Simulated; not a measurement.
Input, command and steps of a relaxation.

```yaml
crystal:
  lattice:
    - [5.6605478815, 0.0, 0.0]
    - [0.0, 6.9086550056, 0.0]
    - [0.0, 0.0, 4.3128469032]
  atoms:
    - { symbol: "Y", position: [0.0, 0.0, 0.0] }
    - { symbol: "Y", position: [0.5, 0.5, 0.5] }
    - { symbol: Te, position: [0.2004, 0.3787, 0.0] }
    - { symbol: Te, position: [0.7996, 0.6213, 0.0] }
    - { symbol: Te, position: [0.7004, 0.1213, 0.5] }
    - { symbol: Te, position: [0.2996, 0.8787, 0.5] }
basis:
  ecutwfc: 420
kpoints:
  mp_grid: { grid: [4, 4, 4] }
hamiltonian:
  xc: pbe
scf:
  occupations: { method: gaussian, width: 0.1 }
  lower_state_search: "off"
output:
  forces: true
  stress: true
  eigenvalues: true
relax:
  adjacent_minimum: "off"
  f_tol: 0.04
  max_steps: 70
  cell: { stress_tol: 0.4 }
```

```bash
dft run input.yaml --threads 1 --pin off --max-ram 2560MiB --backend cpu --events-out ev --progress --plain --runs-dir out
```

Theory: DFT PBE, scalar-relativistic, plane waves, PAW.

Of 6 frames 6 are shown, positions in Å and forces in eV/Å; the SCF threshold varies from step to step. Steps run on the plane waves of an earlier cell, with a Pulay correction in the pressure. The basis is chosen afresh for the last frame, the zero of the energies, and at times for earlier ones too; energy and pressure step there, also at an unchanged geometry.

```xyz
6
Lattice="5.6605 0.0000 0.0000 0.0000 6.9087 0.0000 0.0000 0.0000 4.3128" Properties=species:S:1:pos:R:3:forces:R:3 pbc="T T T" step=1 free_energy_over_end_meV_per_atom=367.84 pressure_GPa=17.82
Y     0.0000    0.0000    0.0000    0.0000    0.0000    0.0000
Y     2.8303    3.4543    2.1564    0.0000    0.0000    0.0000
Te    1.1344    2.6163    0.0000    0.1679   -0.4734    0.0000
Te    4.5262    4.2923    0.0000   -0.1679    0.4734    0.0000
Te    3.9646    0.8380    2.1564    0.1679    0.4734    0.0000
Te    1.6959    6.0706    2.1564   -0.1679   -0.4734    0.0000
6
Lattice="5.9422 0.0000 0.0000 0.0000 7.2195 0.0000 0.0000 0.0000 4.4630" Properties=species:S:1:pos:R:3:forces:R:3 pbc="T T T" step=2 free_energy_over_end_meV_per_atom=81.15 pressure_GPa=6.50
Y     0.0000    0.0000    0.0000    0.0000    0.0000    0.0000
Y     2.9711    3.6097    2.2315    0.0000    0.0000    0.0000
Te    1.1959    2.7055    0.0000    0.0868   -0.1558    0.0000
Te    4.7463    4.5140    0.0000   -0.0868    0.1558    0.0000
Te    4.1670    0.9042    2.2315    0.0868    0.1558    0.0000
Te    1.7752    6.3153    2.2315   -0.0868   -0.1558    0.0000
6
Lattice="6.1844 0.0000 0.0000 0.0000 7.4619 0.0000 0.0000 0.0000 4.4826" Properties=species:S:1:pos:R:3:forces:R:3 pbc="T T T" step=3 free_energy_over_end_meV_per_atom=9.66 pressure_GPa=1.66
Y     0.0000    0.0000    0.0000    0.0000    0.0000    0.0000
Y     3.0922    3.7309    2.2413    0.0000    0.0000    0.0000
Te    1.2292    2.7716    0.0000    0.1068   -0.0148    0.0000
Te    4.9552    4.6903    0.0000   -0.1068    0.0148    0.0000
Te    4.3214    0.9593    2.2413    0.1068    0.0148    0.0000
Te    1.8630    6.5025    2.2413   -0.1068   -0.0148    0.0000
6
Lattice="6.3100 0.0000 0.0000 0.0000 7.5015 0.0000 0.0000 0.0000 4.5005" Properties=species:S:1:pos:R:3:forces:R:3 pbc="T T T" step=4 free_energy_over_end_meV_per_atom=1.95 pressure_GPa=0.25
Y     0.0000    0.0000    0.0000    0.0000    0.0000    0.0000
Y     3.1550    3.7508    2.2503    0.0000    0.0000    0.0000
Te    1.2669    2.7912    0.0000    0.0570    0.0063    0.0000
Te    5.0432    4.7103    0.0000   -0.0570   -0.0063    0.0000
Te    4.4219    0.9596    2.2503    0.0570   -0.0063    0.0000
Te    1.8881    6.5420    2.2503   -0.0570    0.0063    0.0000
6
Lattice="6.3604 0.0000 0.0000 0.0000 7.4953 0.0000 0.0000 0.0000 4.4954" Properties=species:S:1:pos:R:3:forces:R:3 pbc="T T T" step=5 free_energy_over_end_meV_per_atom=1.44 pressure_GPa=0.01
Y     0.0000    0.0000    0.0000    0.0000    0.0000    0.0000
Y     3.1802    3.7476    2.2477    0.0000    0.0000    0.0000
Te    1.2892    2.7932    0.0000   -0.0053    0.0042    0.0000
Te    5.0712    4.7021    0.0000    0.0053   -0.0042    0.0000
Te    4.4693    0.9545    2.2477   -0.0053   -0.0042    0.0000
Te    1.8910    6.5408    2.2477    0.0053    0.0042    0.0000
6
Lattice="6.3604 0.0000 0.0000 0.0000 7.4953 0.0000 0.0000 0.0000 4.4954" Properties=species:S:1:pos:R:3:forces:R:3 pbc="T T T" step=6 free_energy_over_end_meV_per_atom=0.00 pressure_GPa=0.09
Y     0.0000    0.0000    0.0000    0.0000    0.0000    0.0000
Y     3.1802    3.7476    2.2477    0.0000    0.0000    0.0000
Te    1.2892    2.7932    0.0000   -0.0056    0.0044    0.0000
Te    5.0712    4.7021    0.0000    0.0056   -0.0044    0.0000
Te    4.4693    0.9545    2.2477   -0.0056   -0.0044    0.0000
Te    1.8910    6.5408    2.2477    0.0056    0.0044    0.0000
```

The start puts this composition into another compound's structure type, which needn't suit it. At the end the space group is Pnnm (tolerance 0.05 Å).

It took 36 s on 1 thread of AMD EPYC 9R45 96-Core Processor (Zen 5), with other jobs on the host, peak memory 0.61 GiB.

The k mesh is coarse.